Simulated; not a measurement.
Cr2CO2:
```xyz
5
Lattice="2.7906 0.0000 0.0000 -1.3953 2.4167 0.0000 0.0000 0.0000 35.0000" Properties=species:S:1:pos:R:3 pbc="T T F"
O      0.0000     1.6111    15.2033
Cr     1.3953     0.8056    16.2024
C      0.0000     0.0000    17.4920
Cr     0.0000     1.6111    18.6734
O      0.0000     0.0000    19.7967
```
The run is spin-polarised; directions of the spins, atom by atom: 0 ↑ ↓ ↑ 0 (about 1.9 μB on the first Cr, but only 0.3 μB on the second and 0.1 μB on C).
Free-standing layer in the xy plane with vacuum along z and no interaction between images.

Relaxed with PBE.

Question: All from plane-wave PAW PBE, unless another level is named. Give the electronic character.

Answer: metallic.

Question: Give the work function.

Answer: 7.49 from the upper, 6.40 eV from the lower vacuum level.

Space group P3m1 (M2XT2 MXene (mixed sites)-type). The layer was typed in or built on a layer type; whether it exists free-standing was not checked. The cell was relaxed with PBE under the symmetry of its start; whether a distortion lowers the energy is not shown. Spin order of the final state: ferromagnetic, chosen from 2 collinear starts compared on coarse meshes (ties went to the first, and starts can fall back to one state), not a proven ground state. No Hubbard U is applied. The compound may be a true metal, but semilocal functionals without U, or a wrong spin order, can also close a gap.

Potentials: the later of the program's two PAW sets.
